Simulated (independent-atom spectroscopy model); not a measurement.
**X-ray reflectivity of Ir / V / BN / GaAs**

Simulated: specular X-ray reflectivity by Parratt recursion with Névot-Croce roughness and Henke factors; no beam divergence or background; θ is the grazing angle of incidence, not 2θ. Photon energy 10000 eV; layers from the top.

```
layer  density (g/cm³)  thickness (nm)  roughness of its top (nm)
   Ir            20.53            3.42                       0.37
    V             5.35            19.7                       0.99
   BN             1.96             1.6                       0.36
 GaAs             5.32       substrate                       0.17
```

```csv
θ (°),log₁₀ R
0.08,-0.01
0.11,-0.02
0.14,-0.02
0.17,-0.03
0.2,-0.04
0.23,-0.05
0.26,-0.09
0.29,-0.18
0.32,-0.30
0.35,-0.30
0.38,-0.38
0.41,-0.54
0.44,-0.62
0.47,-0.63
0.5,-0.71
0.53,-0.90
0.56,-1.06
0.59,-1.07
0.62,-1.09
0.65,-1.25
0.68,-1.52
0.71,-1.65
0.74,-1.60
0.77,-1.65
0.8,-1.89
0.83,-2.26
0.86,-2.29
0.89,-2.16
0.92,-2.24
0.95,-2.61
0.98,-3.05
1.01,-2.76
1.04,-2.60
1.07,-2.76
1.1,-3.26
1.13,-3.36
1.16,-2.95
1.19,-2.88
1.22,-3.12
1.25,-3.60
1.28,-3.42
1.31,-3.12
1.34,-3.11
1.37,-3.40
1.4,-3.81
1.43,-3.56
1.46,-3.34
1.49,-3.39
1.52,-3.70
1.55,-4.02
```

The reflectivity stays below one half from 0.35° on. Away from its ends the grid shows 6 minima deeper than 0.02 in log₁₀ R, and log₁₀ R is -4.0 at 1.55°.
